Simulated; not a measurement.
Bi$_{2}$VTe$_{4}$:
```yaml
crystal:
  lattice:
    - [4.29652, 0.00000, 0.00000]
    - [-2.14826, 3.72090, 0.00000]
    - [0.00000, 0.00000, 48.00000]
  atoms:
    - { symbol: Te, position: [0.00000, 0.00000, 0.61191] }
    - { symbol: Bi, position: [0.66667, 0.33333, 0.42415] }
    - { symbol: Te, position: [0.66667, 0.33333, 0.53077] }
    - { symbol: Bi, position: [0.33333, 0.66667, 0.57585] }
    - { symbol: Te, position: [0.33333, 0.66667, 0.46923] }
    - { symbol: V, position: [0.00000, 0.00000, 0.50000] }
    - { symbol: Te, position: [0.00000, 0.00000, 0.38809] }
```
The run is spin-polarised, in the one order tried: ferromagnetic.
The layer is periodic in x and y and isolated along z.

Relaxed with r²SCAN+D4.

Task: All from r²SCAN+D4 in a plane-wave PAW code, unless another level is named. Give the Bader charges.

Result: Te -0.89 to -0.45, Bi +0.82, V +1.06 e.

Task: And the net moment?

Result: 0.43 μB per atom.

Space group P-3m1 (MnBi2Te4-type). The layer was typed in or built on a layer type; whether it exists free-standing was not checked. Symmetry was held in the r²SCAN+D4 relaxation; its stability against distortions is not shown here. The final state is ferromagnetic, the only order run, not a proven ground state. The cell computed holds one magnetic atom, so no antiferromagnetic order was within reach. Other orbital occupations within this spin state were not tried. No Hubbard U is applied. Spin–orbit coupling is left out wherever it is not named.

Potentials: the later of the program's two PAW sets.
